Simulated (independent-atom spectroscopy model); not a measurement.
# Angle-resolved photoemission from 3.2 nm CaF₂ on InP

Simulated: angle-resolved photoelectron peak ratio of a uniform film on a substrate, with effective attenuation lengths from TPP-2M inelastic mean free paths (nominal band gaps) corrected for elastic scattering by the single-scattering albedo, Dirac-Hartree-Slater cross sections, magic-angle geometry in the dipole approximation. Angles are from the surface normal. Film CaF₂ (3.05 g/cm³) on InP (4.81 g/cm³), photon energy 5414.7 eV, peaks Ca 1s (film) and In 2p3/2 (substrate).

Attenuation lengths: 3.37 nm for the film peak in the film, 4.02 nm for the substrate peak in the film and 2.98 nm in the substrate.

The ratio is R = R∞·[1 − exp(−d/(L_f cos θ))]/exp(−d/(L_s cos θ)), with L_f and L_s the first two lengths and R∞ = 0.7590 the ratio of the bulk signals, which holds the third.

```
emission angle (°)  film/substrate ratio
                 0                  1.03
                10                  1.05
                20                  1.12
                30                  1.27
                40                  1.52
                45                  1.73
                50                  2.02
                55                  2.46
```
